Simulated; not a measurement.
ScTi₃N:
Space group Pm-3m (No. 221); a = 4.1969 Å, b = 4.1969 Å, c = 4.1969 Å, α = 90.00°, β = 90.00°, γ = 90.00°

```csv
atom,site,symmetry,x,y,z
Sc,1a,m-3m,0.0000,0.0000,0.0000
Ti,3c,4/mm.m,0.0000,0.5000,0.5000
N,1b,m-3m,0.5000,0.5000,0.5000
```

Relaxed with PBEsol.

Decompose the optical modes at the zone centre into irreducible representations, and say which are infrared and Raman allowed.

Point group m-3m: Γ_opt = 3T1u + T2u. Infrared: T1u. Raman: none.

Assign frequencies (DFPT, PBEsol (plane waves, PAW)).

T1u 148, T2u 228, T1u 262, T1u 554 cm⁻¹.

The start of the workflow was typed in or built on a structure type; neither database checked (COD, Materials Project) lists it. Its standing as an ambient phase is unchecked. The PBEsol relaxation kept the symmetry of its start; its stability against distortions is not shown here. The workflow began spin-polarised and lost its moments. As this level gives no gap, phonon frequencies hold no LO–TO term and depend on the k-mesh and smearing (Fermi–Dirac, 0.1 eV here).

Potentials: the earlier of the program's two PAW sets. The files were generated under PBE; for other functionals the program regenerates the frozen cores, and for LDA and PBEsol the local potential too.
